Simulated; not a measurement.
CrC:
```cif
data_CCr
_chemical_formula_sum 'Cr1 C1'
_space_group_name_H-M_alt 'P 1'
_space_group_IT_number 1
_cell_length_a 2.85549
_cell_length_b 2.85549
_cell_length_c 2.85549
_cell_angle_alpha 60.000
_cell_angle_beta 60.000
_cell_angle_gamma 60.000
loop_
_space_group_symop_operation_xyz
  'x, y, z'
loop_
_atom_site_label
_atom_site_type_symbol
_atom_site_fract_x
_atom_site_fract_y
_atom_site_fract_z
_atom_site_occupancy
Cr1 Cr 0.50000 0.50000 0.50000 1
C1 C 0.00000 0.00000 0.00000 1
```
The run started spin-polarised and ended ferromagnetic.

Relaxed with PBEsol.

### Question
Which orbitals make up the states near the Fermi level in PBEsol in a plane-wave PAW code?

### Answer
Within 0.5 eV of the Fermi level: Cr 3d 89 %, C 2p 8 %. Projections are on Löwdin-orthogonalised atomic valence shells; empty p or d shells of many metals are not among them.

### Question
Tabulate the density of states.

### Answer
States/eV per cell of 2 atoms, in 0.25 eV bins, energy from the Fermi level.

```
E (eV)  total  Cr 3d  C 2p  C 2s
------  -----  -----  ----  ----
-7.85    0.16   0.06  0.08  0.01
-7.60    0.23   0.09  0.12  0.01
-7.35    0.32   0.12  0.17  0.01
-7.10    0.43   0.16  0.23  0.02
-6.85    0.63   0.24  0.33  0.02
-6.60    0.84   0.32  0.45  0.03
-6.35    1.00   0.36  0.55  0.03
-6.10    1.26   0.40  0.76  0.03
-5.85    1.09   0.30  0.70  0.02
-5.60    0.76   0.23  0.48  0.02
-5.35    1.08   0.46  0.57  0.02
-5.10    1.85   0.89  0.89  0.03
-4.85    1.94   1.04  0.84  0.02
-4.60    2.18   1.26  0.88  0.02
-4.35    2.44   1.39  1.00  0.01
-4.10    1.85   1.06  0.75  0.01
-3.85    1.33   0.78  0.52  0.01
-3.60    1.06   0.64  0.41  0.01
-3.35    0.85   0.50  0.33  0.01
-3.10    0.69   0.41  0.27  0.00
-2.85    0.58   0.34  0.23  0.00
-2.60    0.48   0.29  0.19  0.00
-2.35    0.39   0.23  0.15  0.00
-2.10    0.38   0.24  0.13  0.00
-1.85    0.40   0.29  0.11  0.00
-1.60    0.48   0.35  0.12  0.00
-1.35    0.65   0.47  0.16  0.00
-1.10    0.89   0.68  0.19  0.01
-0.85    1.03   0.83  0.17  0.01
-0.60    1.24   1.04  0.17  0.02
-0.35    1.54   1.35  0.16  0.02
-0.10    2.10   1.91  0.15  0.03
0.15     2.23   2.00  0.16  0.04
0.40     1.46   1.30  0.12  0.02
0.65     1.36   1.22  0.11  0.02
0.90     2.01   1.79  0.17  0.02
1.15     2.18   1.68  0.41  0.03
1.40     1.94   1.17  0.66  0.04
1.65     1.37   0.82  0.49  0.03
1.90     1.74   1.07  0.60  0.02
2.15     2.17   1.30  0.76  0.03
2.40     0.99   0.51  0.43  0.03
2.65     0.68   0.33  0.28  0.04
2.90     0.77   0.38  0.30  0.07
3.15     0.86   0.42  0.31  0.09
3.40     0.97   0.47  0.31  0.12
3.65     0.99   0.47  0.31  0.14
3.90     0.94   0.44  0.30  0.13
4.15     0.98   0.46  0.31  0.14
4.40     0.88   0.40  0.31  0.12
4.65     0.86   0.38  0.32  0.11
```

Space group Fm-3m (rock salt). The workflow started from a Materials Project entry (that database holds measured and hypothetical structures alike); the Crystallography Open Database copy checked does not list it. Whether it is the stable phase at ambient conditions was not checked. Symmetry was held in the PBEsol relaxation; whether a distortion lowers the energy is not shown. Spin order of the final state: ferromagnetic, chosen from 3 collinear starts compared on coarse meshes (ties went to the first, and starts can fall back to one state), not a proven ground state. The moment is sensitive to the settings: 0.83 μB per cell in this run (17×17×17 k-mesh), 0.41 μB on a 14×14×14 mesh at nearly the same volume.

Potentials: the later of the program's two PAW sets.
